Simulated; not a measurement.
## Be2Cd2S and its competing phases

The calculation used DFT PBE, scalar-relativistic, plane waves, PAW. All cells share a 420 eV cutoff and Γ-centred k meshes spaced at most about 0.3 Å⁻¹ (about 0.25 or finer for metals, 2π included). No spin polarisation.

The zero of energy is the elements' standard structures at the same level; no fitted shifts are applied.

All energies are static (0 K, no zero-point motion). The reference form of S is held partly by dispersion forces, which this level lacks.

The competitors are the elements and 4 reference phases of this chemical system (from databases or known types: BeS, Cd2S, CdS, CdS2), relaxed at the same level; other known phases may be missing.

The candidate was reached from: SmAl2Si2 type (P-3m1).

```
Be Cd S
1.0
     3.67255    0.00000    0.00000
    -1.83628    3.18052    0.00000
     0.00000    0.00000    7.53781
Be Cd S
2 2 1
Direct
  0.33333 0.66667 0.54909
  0.66667 0.33333 0.45091
  0.33333 0.66667 0.22394
  0.66667 0.33333 0.77606
  0.00000 0.00000 0.00000
```

**Question.** Where does it stand against these competitors?

**Answer.** Not stable. Its formation energy is 0.260 eV/atom. The lowest competing mixture at this composition is this:

```json
{"phase": "Be", "space group": "-", "source": "element", "share of atoms": "0.2000", "ΔE_f (eV/atom)": "0.000"}
{"phase": "Cd", "space group": "-", "source": "element", "share of atoms": "0.4000", "ΔE_f (eV/atom)": "-0.0060"}
{"phase": "BeS", "space group": "F-43m (No. 216)", "source": "COD", "share of atoms": "0.4000", "ΔE_f (eV/atom)": "-1.070"}
```

The lowest database cell of Cd (-0.0060) lies slightly below the reference, hence the non-zero entry.

The mixture lies at -0.430 eV/atom, and the candidate lies 0.69 eV/atom above it. The candidate matches no cell in the subsets of the Crystallography Open Database and the Materials Project at hand. A phase this far over the hull is unlikely to be made.
